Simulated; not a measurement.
According to DFT-PBEsol with PAW potentials, CoO in the NiAs type structure (P6_3/mmc) relaxes to a = 2.748 Å, c = 5.352 Å. Co has 6 nearest neighbours from 2.08 Å (octahedral); O has 6 nearest neighbours from 2.08 Å (trigonal prismatic). Against the elements it lies at -0.60 eV/atom, with no fitted shifts.

Electronic character: metallic (no gap). The magnetic state found is antiferromagnetic.

The bulk modulus is 2080 kbar.

The start of the workflow was typed in or built on a structure type; neither database checked (COD, Materials Project) lists it. It is not the phase usual at ambient conditions (space group No. 225). Symmetry was held in the PBEsol relaxation, as lowered by the spin order; its stability against distortions is not shown here. Spin order of the final state: antiferromagnetic, chosen from 5 collinear starts compared on coarse meshes (ties went to the first, and starts can fall back to one state), not a proven ground state. No Hubbard U is applied. The compound may be a true metal, but semilocal functionals without U, or a wrong spin order, can also close a gap. The references are the lowest solids computed at this level, not always the standard phases (solids in place of the gases).

Potentials: the earlier of the program's two PAW sets. The files were generated under PBE; for other functionals the program regenerates the frozen cores, and for LDA and PBEsol the local potential too.
